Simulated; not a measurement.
# Zn₂Ag: stable or not

It was reached by relaxing an invented guess, and it needn't be the stable form of this composition.

Computed with an electronic-structure code, DFT PBE, scalar-relativistic, plane waves, PAW. Plane waves to 420 eV, a 14×8×6 mesh through Γ for the 6-atom cell and 0.10 eV Gaussian smearing; no spin polarisation.

Space group Pmmm (No. 47). a = 2.739 Å, b = 4.643 Å, c = 7.680 Å, α = 90.00°, β = 90.00°, γ = 90.00°
```csv
atom,site,symmetry,x,y,z
Zn,1a,mmm,0.0000,0.0000,0.0000
Zn,1g,mmm,0.0000,0.5000,0.5000
Zn,2t,mm2,0.5000,0.5000,0.8347
Ag,2s,mm2,0.5000,0.0000,0.3223
```

The zero of energy is the elements' standard structures at the same level; no fitted shifts are applied.

**Question.** These tests were run: energy against the elements; phonons at Γ. What do they show?

**Answer.**

| test | result |
| --- | --- |
| energy against the elements | +0.04 eV/atom |
| phonons at Γ | imaginary modes down to 51i cm⁻¹ |

It fails 2 tests: energy against the elements and phonons at Γ. So it isn't even a local minimum.

The k mesh leaves some 4 meV/atom of noise in the energy of each metallic cell. The run for the phonons used a 14×8×6 k mesh and Fermi–Dirac smearing of 0.15 eV.

Wall times, where recorded: PBE single point (6 atoms), 5.9 s; PBE cell relaxation (2 runs, 6 atoms), 59 s to 4.3 min each; PBE phonon run, 36 min. They ran on one thread of Arm Neoverse V2. The times give a sense of scale, and aren't a controlled comparison. The hosts were shared, so the times are rough. The program was a development build.
